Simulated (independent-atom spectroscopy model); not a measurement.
Calculated: specular X-ray reflectivity by Parratt recursion with Névot-Croce roughness and Henke factors; no beam divergence or background; θ is the grazing angle of incidence, not 2θ. Photon energy 6930.3 eV (λ = 1.7890 Å).

Question: A film of In₂O₃ lies on Si (density 2.33 g/cm³, roughness 0.26 nm). What thickness, density and surface roughness give this curve?

(θ (°), log₁₀ R): (0.100, -0.02), (0.150, -0.04), (0.200, -0.05), (0.250, -0.07), (0.300, -0.11), (0.350, -0.17), (0.400, -0.35), (0.450, -1.09), (0.500, -1.08), (0.550, -1.39), (0.600, -2.23), (0.650, -1.78), (0.700, -1.84), (0.750, -2.54), (0.800, -2.75), (0.850, -2.29), (0.900, -2.45), (0.950, -3.28), (1.000, -3.27), (1.050, -2.77), (1.100, -2.90), (1.150, -3.69), (1.200, -3.92), (1.250, -3.23), (1.300, -3.26), (1.350, -3.89), (1.400, -4.82), (1.450, -3.69), (1.500, -3.59), (1.550, -4.03), (1.600, -5.69), (1.650, -4.17), (1.700, -3.93), (1.750, -4.18), (1.800, -5.10), (1.850, -4.68), (1.900, -4.27), (1.950, -4.37), (2.000, -4.91), (2.050, -5.10), (2.100, -4.63), (2.150, -4.59), (2.200, -4.91), (2.250, -5.28), (2.300, -4.98), (2.350, -4.85), (2.400, -5.01), (2.450, -5.33), (2.500, -5.27), (2.550, -5.11)

Answer: The curve was made with thickness 23.2 nm, density 6.44 g/cm³ and roughness 0.74 nm. In a fit the fringe spacing fixes the thickness, the fringe contrast, and the critical angle where the film's is the higher one, the density, and the decay at high angle the roughness. Three successive clear minima on this grid, from 2.05° to 2.45°, give λ/(2Δsin θ) ≈ 26 nm without a refraction correction.
